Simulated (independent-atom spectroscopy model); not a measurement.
# X-ray reflectivity of HfN / IrO₂ / MoS₂ / Si

Model calculation of the specular X-ray reflectivity by Parratt recursion with Névot-Croce roughness and Henke factors; no beam divergence or background; θ is the grazing angle of incidence, not 2θ. Photon energy 8047.8 eV; layers from the top.

```
layer  density (g/cm³)  thickness (nm)  roughness of its top (nm)
  HfN            12.87            15.7                       0.75
 IrO₂            10.38            23.5                       0.27
 MoS₂             4.46            3.19                       0.38
   Si             2.33       substrate                       0.76
```

(θ (°), log₁₀ R): (0.070, -0.01), (0.090, -0.01), (0.110, -0.02), (0.130, -0.02), (0.150, -0.02), (0.170, -0.03), (0.190, -0.03), (0.210, -0.03), (0.230, -0.04), (0.250, -0.04), (0.270, -0.05), (0.290, -0.06), (0.310, -0.06), (0.330, -0.07), (0.350, -0.08), (0.370, -0.09), (0.390, -0.11), (0.410, -0.14), (0.430, -0.21), (0.450, -0.29), (0.470, -0.46), (0.490, -0.74), (0.510, -0.91), (0.530, -1.23), (0.550, -1.42), (0.570, -1.24), (0.590, -1.27), (0.610, -1.48), (0.630, -1.60), (0.650, -1.57), (0.670, -1.67), (0.690, -1.98), (0.710, -2.33), (0.730, -2.19), (0.750, -2.05), (0.770, -2.12), (0.790, -2.32), (0.810, -2.36), (0.830, -2.20), (0.850, -2.15), (0.870, -2.29), (0.890, -2.66), (0.910, -3.01), (0.930, -2.80), (0.950, -2.68), (0.970, -2.84), (0.990, -3.32), (1.010, -3.26), (1.030, -2.81), (1.050, -2.65)

The reflectivity stays below one half from 0.47° on. Away from its ends the grid shows 6 minima deeper than 0.02 in log₁₀ R, and log₁₀ R is -2.7 at 1.05°.
